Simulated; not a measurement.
## LaGd3In4Cu16: frames of a relaxation, 3 Gd, 1 La on the 4 sites of Gd, cell and atoms relaxed

Computed with a plane-wave PAW code (scalar-relativistic, PAW set soft_2): PBEsol, collinear spin, 420 eV cutoff, k-mesh 4×4×4.

Positions in Å and forces in eV/Å; free energies count from the last frame, each frame in a plane-wave basis chosen at its own cell.

```
24
Lattice="0.000 0.000 -7.188 0.000 7.188 0.000 7.188 0.000 0.000" Properties=species:S:1:pos:R:3:forces:R:3 pbc="T T T" step=1 dE=0.113eV
Cu    6.304    4.484   -0.902   -0.062    0.132    0.080
Cu    2.698    0.877   -0.869   -0.056    0.213   -0.019
Cu    2.699    4.479   -4.449   -0.091   -0.050   -0.227
Cu    6.284    0.910   -4.490    0.224    0.036   -0.063
Cu    6.286    2.713   -6.303    0.036    0.013    0.055
Cu    2.676    6.280   -6.290    0.121    0.020   -0.202
Cu    2.670    2.724   -2.702    0.109    0.024    0.153
Cu    6.307    6.282   -2.729    0.099    0.064    0.192
Cu    0.924    4.484   -6.289   -0.184    0.001    0.004
Cu    4.470    0.932   -6.268    0.094   -0.131   -0.391
Cu    4.514    4.525   -2.697   -0.108   -0.365    0.039
Cu    0.889    0.898   -2.701   -0.126    0.087    0.073
Cu    0.894    2.741   -0.892    0.071   -0.222   -0.034
Cu    4.499    6.314   -0.909    0.042   -0.009    0.269
Cu    4.469    2.720   -4.498    0.132    0.154    0.076
Cu    0.879    6.269   -4.487   -0.135    0.082   -0.100
Gd   -0.004    3.616   -3.586    0.019   -0.097   -0.169
La    3.585    0.008   -3.631    0.022    0.167    0.391
Gd    3.589    3.607   -7.181    0.043   -0.120   -0.155
Gd    0.015    0.012   -7.194   -0.244   -0.141    0.043
In    5.448    1.824   -1.810   -0.231    0.020    0.215
In    1.789    5.391   -1.799   -0.073   -0.092    0.178
In    1.748    1.804   -5.400   -0.013    0.253   -0.125
In    5.376    5.371   -5.393    0.311   -0.039   -0.279
```

```
24
Lattice="0.000 0.000 -7.190 0.001 7.188 0.000 7.189 0.001 0.000" Properties=species:S:1:pos:R:3:forces:R:3 pbc="T T T" step=4 dE=0.000eV
Cu    6.296    4.494   -0.893   -0.002    0.002   -0.002
Cu    2.685    0.916   -0.867   -0.001    0.002   -0.005
Cu    2.685    4.469   -4.503    0.000    0.003   -0.006
Cu    6.321    0.916   -4.504   -0.002    0.001   -0.002
Cu    6.296    2.712   -6.300   -0.001   -0.002    0.002
Cu    2.685    6.288   -6.325    0.001    0.002    0.003
Cu    2.685    2.737   -2.688    0.000   -0.005    0.000
Cu    6.321    6.289   -2.689   -0.002    0.002    0.004
Cu    0.890    4.493   -6.299   -0.001    0.003    0.001
Cu    4.500    0.917   -6.324    0.001   -0.002   -0.001
Cu    4.501    4.470   -2.689   -0.001   -0.001    0.002
Cu    0.864    0.915   -2.688    0.002    0.001    0.000
Cu    0.890    2.711   -0.893    0.000   -0.003   -0.002
Cu    4.501    6.290   -0.868   -0.001   -0.003   -0.003
Cu    4.500    2.737   -4.504    0.002   -0.002    0.001
Cu    0.864    6.288   -4.504    0.004    0.002   -0.001
Gd   -0.002    3.602   -3.596    0.001    0.000   -0.001
La    3.592    0.009   -3.597    0.000    0.000    0.003
Gd    3.593    3.603   -7.191    0.001   -0.001    0.000
Gd   -0.002    0.008   -7.191   -0.001    0.000    0.000
In    5.420    1.835   -1.770   -0.002    0.001    0.003
In    1.767    5.371   -1.770   -0.002   -0.001    0.003
In    1.765    1.835   -5.424    0.001    0.001    0.000
In    5.419    5.370   -5.423    0.002    0.001   -0.002
```

Caveats: Gd without a U keeps its half-filled shell, but its 4f levels lie too near the Fermi level; open f or d shells may hold a state above the lowest.

The PBEsol cell relaxation behind this (24 atoms in its input) took 10 min of wall time on 8 threads of Intel Xeon Platinum 8488C (Sapphire Rapids), with a peak memory of 7.1 GiB. Command: `dft run input.yaml --threads 8 --pin off --max-ram 14336MiB --backend cpu --events-out ev --progress --plain --runs-dir out`. The host was shared with other jobs. The program was a development build.
